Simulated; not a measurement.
Each is relaxed and computed with r²SCAN in a plane-wave PAW code. Which has the widest gap?
A. La2InGe2, P4/mbm (La on 4h, In on 2a, Ge on 4g)
B. InPPd5, P4/mmm (In on 1c, P on 1b, Pd on 4i, Pd on 1a)
C. InSb, zinc blende
D. InF3, R-3c (In on 6b, F on 18e)

D, InF3, R-3c (In on 6b, F on 18e). InF3: gap 5.13 eV (indirect); InPPd5: metal; InSb: almost no gap (the band edges at Γ lie closer together than the smearing of 0.05 eV; r²SCAN nearly closes the gap of what is in reality a narrow-gap semiconductor); La2InGe2: metal. Standing as an ambient phase not checked: InF3, R-3c (In on 6b, F on 18e); InPPd5, P4/mmm (In on 1c, P on 1b, Pd on 4i, Pd on 1a); La2InGe2, P4/mbm (La on 4h, In on 2a, Ge on 4g). All cells were relaxed under the symmetry of their starts (and spin orders); stability against distortions was not tested throughout. Rows with no word on spin ran without spin polarisation. Spin–orbit coupling is left out wherever it is not named.

Potentials: the later of the program's two PAW sets.
